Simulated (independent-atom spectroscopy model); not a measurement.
## Core-loss edges of CaH₄SO₆

Material: CaH₄SO₆, density 2.25 g/cm³ (from a DFT-relaxed cell). Calculated core-loss signals from Born partial cross sections, each subshell integrated from its own tabulated edge; fine structure, white lines and giant resonances are missing. Listed are K, p, d and f edges from 35 to 3200 eV; where a pair is split by more than 0.35 of the window only the lower edge is given, and overlap of windows is ignored.

Conditions: 100 keV beam, collection semi-angle 50 mrad, window 100 eV.

```tsv
edge (eV)	assignment	relative intensity	cross section (b)
162	S L2,3	100.0	77800
346	Ca L2,3	28.3	22000
532	O K	22.2	2880
2472	S K	0.10	77.8
```

Question: How do the shares of the listed intensity compare with the atomic fractions?

Answer: S: 66.5 % of the intensity, 8.3 % of the atoms; Ca: 18.8 % of the intensity, 8.3 % of the atoms; O: 14.7 % of the intensity, 50.0 % of the atoms. Partial cross sections fall steeply with edge energy. No peak is listed for H (not excited, outside the range or under the cut).
